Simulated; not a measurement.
## Reading a calculation: NiAs-type RaTe

Method: PBE, scalar-relativistic; no spin polarisation; PAW, 600 eV, Γ-centred 6×6×4 mesh, 0.05 eV Gaussian smearing. The datasets are the program's generated set soft_2.

This is a trial structure: the heavier alkaline earths' oxides and chalcogenides take the rock-salt structure.

The relaxed structure (symmetry read at 0.01 Å). The structure is hexagonal, space group P6_3/mmc (No. 194). Conventional cell: a = 5.034 Å, b = 5.034 Å, c = 8.822 Å, α = 90.00°, β = 90.00°, γ = 120.00°. Ra (site symmetry -3m) is surrounded by 6 Te at 3.65 Å. Te (site symmetry -6m2) is surrounded by 6 Ra at 3.65 Å. (Shells end 15 % past the nearest neighbour.)

Should it be a metal or an insulator?

Formal charges Ra²⁺, Te²⁻ balance and leave closed shells on every ion, so a band insulator is expected, and the gap is 1.99 eV.

How ionic is it?

Bader charges against formal ones: Ra +1.38 (+2), Te −1.38 (−2). The cations give up 69 % of the formal charge; Bader charges stay under formal ones because the anions' density reaches into the cations' basins.

How stiff is it, in energy terms?

B0·V0 = 25.6 GPa × 48.39 Å³ = 7.73 eV/atom sets the scale: near the minimum ΔE ≈ ½ B0 V0 x², with x = V/V0 − 1, and a pressure of 0.26 GPa squeezes the volume by about 1 %. At the ends of the curve: x = −5.5 % predicts 11.6 meV/atom and the run gives 12.8; x = +10.0 % predicts 38.8 meV/atom and the run gives 32.7. The lopsidedness is anharmonic: atoms resist being pushed together more than being pulled apart.

All results together:

```
Volume                                                : 48.39 Å³/atom
Band gap                                              : 1.99 eV
Smallest direct gap                                   : 2.04 eV
Bader charges                                         : Ra 1.38; Te -1.38 e
Formation energy from the elements (0 K, uncorrected) : -1.62 eV/atom
Bulk modulus (Birch–Murnaghan)                        : 26 GPa
Pressure derivative B0′                               : 4.3
```

Kohn–Sham gaps of semilocal functionals lie under measured ones, often by a third or more. No spin–orbit coupling, a notable omission for heavy elements.

Wall time of the runs with 4 atoms in the input, where recorded: PBE fixed-volume relaxation (7 runs), 55 to 87 s each; PBE single point, 3 min. They ran on 2 threads (processor not recorded). The times give a sense of scale, and aren't a controlled comparison. The program was a development build.
